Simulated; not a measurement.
CdTe (wurtzite, P6_3mc) at seven volumes, the unnamed program at the LDA level (PAW), shape and atoms relaxed at each. One row is withheld.

```tsv
V (Å³/atom)	P (GPa)	gap on the k-mesh (eV)
29.958	5.41	0.94
30.945	3.29	0.84
31.933	1.50	0.75
32.921	0.00	0.65
33.908	-1.26	0.56
34.896	-2.33	0.47
35.883	?	?
```

Fit the shown pressures and predict the withheld one.

Third-order Birch–Murnaghan: P = (3/2)B₀(x^(7/2) − x^(5/2))[1 + (3/4)(B′ − 4)(x − 1)] with x = (V₀/V)^(2/3). Least squares on the six rows gives V₀ = 32.921 Å³/atom, B₀ = 45.86 GPa, B′ = 4.73. At V = 35.883, x = 0.9442 and P = -3.22 GPa. The run itself gave -3.22 GPa.

Do the same for the gap.

A parabola in y = ln(V/V₀) gives E_g = 0.65 + (-3.1)y + (-1)y² eV; at y = 0.0862 that is 0.38 eV. The run gave 0.39 eV.

The first step of the workflow began from a Materials Project structure, measured or hypothetical; the Crystallography Open Database copy checked does not list it. It is not the phase usual at ambient conditions (space group No. 216). The cell was relaxed with LDA under the symmetry of its start; its stability against distortions is not shown here. Spin–orbit coupling is left out wherever it is not named.

Potentials: the earlier of the program's two PAW sets. The files were generated under PBE; for other functionals the program regenerates the frozen cores, and for LDA and PBEsol the local potential too.
